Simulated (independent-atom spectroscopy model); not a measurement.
Ion backscattering of Zn₇Mo

Material: Zn₇Mo, density 8.031 g/cm³ (from a DFT-relaxed cell). Calculated for a thin film: kinematic factor at the mean atomic weight, Rutherford cross section in the laboratory frame with L'Ecuyer screening, area = atoms × cross section. Energy loss, isotope splitting and nuclear resonances are left out, resolution is ideal, and atoms about as light as the ion give no peak.

Conditions: 1 MeV ⁴He ions, scattering angle 170°.

```
energy (keV)  assignment  relative intensity  kinematic factor  cross section (b/sr)
         784          Zn               100.0            0.7840                  4.66
         847          Mo                28.0            0.8473                  9.11
```

Question: How do the shares of the listed intensity compare with the atomic fractions?

Answer: Zn: 78.1 % of the intensity, 87.5 % of the atoms; Mo: 21.9 % of the intensity, 12.5 % of the atoms. The Rutherford cross section grows roughly as Z².
